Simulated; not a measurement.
AgLaO2, 3R delafossite, relaxed with r2SCAN, was run under altered settings. All numbers are computed, without spin polarisation but where a row says otherwise.

```xyz
4
Lattice="1.9101 1.1028 6.1521 -1.9101 1.1028 6.1521 0.0000 -2.2056 6.1521" Properties=species:S:1:pos:R:3 pbc="T T T"
Ag    0.0000    0.0000    0.0000
La    0.0000    0.0000    9.2282
O     0.0000    0.0000    2.0388
O     0.0000    0.0000   16.4176
```

The base run's other keys:
```yaml
kpoints:
  mp_grid: { grid: [4, 4, 4] }
hamiltonian:
  xc: hse06
scf:
  occupations: { method: fixed }
  n_extra_bands: 5
```

It takes 17 iterations with 1509 plane waves at 420 eV and 13 k points, and leaves a mean stress of +0.01 GPa. The gap over this mesh is 4.271 eV.

Outcomes, with energy and stress as changes against the base:

| setting | outcome | ΔF (meV/atom) | Δ mean stress (GPa) | gap on the mesh (eV) | iterations |
| --- | --- | --- | --- | --- | --- |
| PBE hybrid, exx coeff 0.35, omega 0.5 1/Å | converged | – | -0.2 | 3.917 | 17 |
| PBE hybrid, exx coeff 0.5, omega 0.1 1/Å | converged | – | -1.4 | 6.149 | 21 |
| scf.occupations: methfessel_paxton 0.001 | converged | 0.0 | 0.0 | 4.271 | 17 |
| scf.convergence.dr2_threshold: 0.0001 | converged, warned | 0.0 | 0.0 | 4.271 | 18 |

A dash marks a value that wasn't obtained or can't be compared. Stress is positive in compression.

- PBE hybrid, exx coeff 0.35, omega 0.5 1/Å. That is 35 % exact exchange, screened with ω = 0.5 1/Å, against HSE06's 25 % screened at 0.208 1/Å. The mean stress moves by -0.2 GPa and the gap on the mesh by -0.354 eV (to 3.917). Totals of different functionals aren't comparable.
- PBE hybrid, exx coeff 0.5, omega 0.1 1/Å. That is 50 % exact exchange, screened with ω = 0.1 1/Å, against HSE06's 25 % screened at 0.208 1/Å. The mean stress moves by -1.4 GPa and the gap on the mesh by +1.878 eV (to 6.149). Totals of different functionals aren't comparable. The program warns that on this mesh the truncation of the exchange isn't bounded, so part of the change can be an error of the mesh.
- scf.convergence.dr2_threshold: 0.0001. It converges in 18 iterations against the base's 17. Even so loose a threshold leaves the results unchanged here, which can't be counted on. Warned: force scf threshold loose.

Within 1 meV an atom, 0.1 GPa and 0.005 eV of the base stay: scf.occupations: methfessel_paxton 0.001; scf.convergence.dr2_threshold: 0.0001.

Spin-orbit coupling is left out.

The meshes of the hybrids are coarse, so their gaps aren't converged to the digits shown.

Cost: 5 timed runs behind this (inputs of 4 atoms) took 25 to 29 s of wall time each (median 27 s), on 4 threads (processor not recorded). Of these: HSE06 single point, 29 s. Launch command: `dft run input.yaml --threads 4 --pin off --max-ram 3686MiB --backend cpu --events-out ev --progress --plain --runs-dir out`. The program was a development build.
